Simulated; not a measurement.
NMR crystallography of MoS2 with arsenic replacing S: given against relaxed positions

Start: a supercell of MoS2 (space group P6_3/mmc) built from an entry of the Crystallography Open Database (COD), with all atoms left at the host's positions.

Space group P3m1 (No. 156); a = 6.3380, c = 12.3240 Å, γ = 120.00°.

| site | Wyckoff | site symmetry | x | y | z |
| --- | --- | --- | --- | --- | --- |
| Mo1 | 1a | 3m. | 0.0000 | 0.0000 | 0.2500 |
| Mo2 | 3d | .m. | 0.0000 | 0.5000 | 0.2500 |
| Mo5 | 3d | .m. | 0.1667 | 0.8333 | 0.7500 |
| Mo8 | 1c | 3m. | 0.6667 | 0.3333 | 0.7500 |
| As | 1a | 3m. | 0.0000 | 0.0000 | 0.6230 |
| S10 | 3d | .m. | 0.0000 | 0.5000 | 0.6230 |
| S13 | 3d | .m. | 0.1667 | 0.8333 | 0.1230 |
| S16 | 1c | 3m. | 0.6667 | 0.3333 | 0.1230 |
| S17 | 1a | 3m. | 0.0000 | 0.0000 | 0.8770 |
| S18 | 3d | .m. | 0.0000 | 0.5000 | 0.8770 |
| S21 | 3d | .m. | 0.1667 | 0.8333 | 0.3770 |
| S24 | 1c | 3m. | 0.6667 | 0.3333 | 0.3770 |

One atom of each set is listed.

Method: Kohn–Sham DFT, PBE, plane waves and PAW, scalar-relativistic, 420 eV cutoff, Γ-centred 4×4×2 k-points, Fermi–Dirac smearing 0.01 eV, cell charge -1.

The largest force at the start is 3.4 eV/Å. Relaxing the ions at fixed cell moves them by 0.176 Å at most (atom 9, As) and 0.039 Å rms. End positions:

Mo1 (0.0000, 0.0000, 0.2502)
Mo2 (0.0002, 0.5001, 0.2498)
Mo5 (0.1675, 0.8325, 0.7520)
Mo8 (0.6667, 0.3333, 0.7507)
As (0.0000, 0.0000, 0.6087)
S10 (0.0007, 0.5004, 0.6246)
S13 (0.1665, 0.8335, 0.1230)
S16 (0.6667, 0.3333, 0.1230)
S17 (0.0000, 0.0000, 0.8760)
S18 (0.9972, 0.4986, 0.8783)
S21 (0.1667, 0.8333, 0.3772)
S24 (0.6667, 0.3333, 0.3769)

```tsv
site	moved (Å)	first shell before	first shell after	V_zz before (10²¹ V/m²)	η before
Mo2	0.003	6 S at 2.41 Å	6 S at 2.41 Å	-7.65	0.01
Mo5	0.026	5 S at 2.41 Å, 1 As at 2.41 Å	5 S at 2.39–2.41 Å, 1 As at 2.55 Å	-9.14	0.02
Mo8	0.009	6 S at 2.41 Å	6 S at 2.40 Å	-6.38	0.00
As	0.176	3 Mo at 2.41 Å	3 Mo at 2.55 Å	-13.69	0.00
S10	0.021	3 Mo at 2.41 Å	3 Mo at 2.40–2.41 Å	-5.11	0.14
S13	0.002	3 Mo at 2.41 Å	3 Mo at 2.41 Å	-5.29	0.02
S17	0.012	3 Mo at 2.41 Å	3 Mo at 2.39 Å	-4.69	0.00
S18	0.022	3 Mo at 2.41 Å	3 Mo at 2.40 Å	-4.37	0.09
S21	0.003	3 Mo at 2.41 Å	3 Mo at 2.41 Å	-5.04	0.02
S24	0.001	3 Mo at 2.41 Å	3 Mo at 2.41 Å	-5.29	0.00
```

Question: How do the gradients change?

Answer: 

| site | V_zz after | η after | change of V_zz |
| --- | --- | --- | --- |
| Mo2 | -7.65 | 0.00 | 0.00 |
| Mo5 | -7.51 | 0.03 | +1.63 |
| Mo8 | -6.40 | 0.00 | -0.02 |
| As | -12.05 | 0.00 | +1.64 |
| S10 | -5.18 | 0.28 | -0.07 |
| S13 | -5.30 | 0.01 | -0.01 |
| S17 | -5.07 | 0.00 | -0.38 |
| S18 | -4.38 | 0.07 | -0.01 |
| S21 | -4.88 | 0.05 | +0.16 |
| S24 | -5.36 | 0.00 | -0.07 |

The largest change of V_zz is on As, from -13.69 to -12.05. The whole tensor moves most on Mo5, by 2.68 along its most changed direction. In per cent, |V_zz| changes by -18 to 0 on Mo, -12 on As, -3 to +8 on S (all sites that start above 0.5). The table leaves out 2 of the 12 sites, with |V_zz| up to 7.95; their tensors move by 0.03 at most along any direction. The statements above cover all sites.

The defect repeats with the cell of 24 atoms, so it feels its images: sites between two images don't show the values beside a lone defect, and zeros or small values of η there can come from the images' arrangement. Mo and S carry a gradient in the pure host already, so the values there aren't the defect's effect alone. A uniform background compensates the cell's charge. Without spin–orbit coupling (the program notes it for Mo) the gradients can shift by some per cent, and by up to a factor of two, as the program warns.
Before: The neighbours have not yet relaxed around the defect (largest force 3.4 eV/Å), so the values at and beside it are those of a strained start, not of the defect in a real crystal.
After: The relaxation keeps the site symmetry 3m of the start, so the impurity can move only along its axis; a start off the site could end lower.

Run times: of two timed runs behind this (inputs of 24 atoms), the shorter took 83 s of wall time and the longer 3.6 min, on one thread of Arm Neoverse V1. Launch command: `dft run input.yaml --threads 1 --pin off --max-ram 3072MiB --backend cpu --events-out ev --progress --plain --runs-dir out`. The machines were shared with other jobs. The program was a development build.
